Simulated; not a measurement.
WN2 in space group Fd-3m (No. 227; W on 8a, N on 16c) at seven volumes, the unnamed program at the PBEsol level (PAW), shape and atoms relaxed at each. One row is withheld.

```
V (Å³/atom)  P (GPa)  gap on the k-mesh (eV)
-----------  -------  ----------------------
23.369         14.48                    0.91
24.140          8.92                    0.84
24.910          4.13                    0.77
25.681          0.00                    0.71
26.451             ?                       ?
27.221         -6.60                    0.59
27.992         -9.22                    0.54
```

Task: Fit the shown pressures and predict the withheld one.

Result: Third-order Birch–Murnaghan: P = (3/2)B₀(x^(7/2) − x^(5/2))[1 + (3/4)(B′ − 4)(x − 1)] with x = (V₀/V)^(2/3). Least squares on the six rows gives V₀ = 25.682 Å³/atom, B₀ = 127.2 GPa, B′ = 3.98. At V = 26.451, x = 0.9805 and P = -3.54 GPa. The run itself gave -3.55 GPa.

Task: Do the same for the gap.

Result: A parabola in y = ln(V/V₀) gives E_g = 0.71 + (-2.1)y + (1)y² eV; at y = 0.0295 that is 0.65 eV. The run gave 0.65 eV.

The workflow started from a Materials Project entry (that database holds measured and hypothetical structures alike); the Crystallography Open Database copy checked does not list it. Whether it is the stable phase at ambient conditions was not checked. The PBEsol relaxation kept the symmetry of its start; whether a distortion lowers the energy is not shown. No spin polarisation was allowed. Scalar-relativistic: spin–orbit coupling is off unless named, which matters more the heavier the elements.

Potentials: the later of the program's two PAW sets.
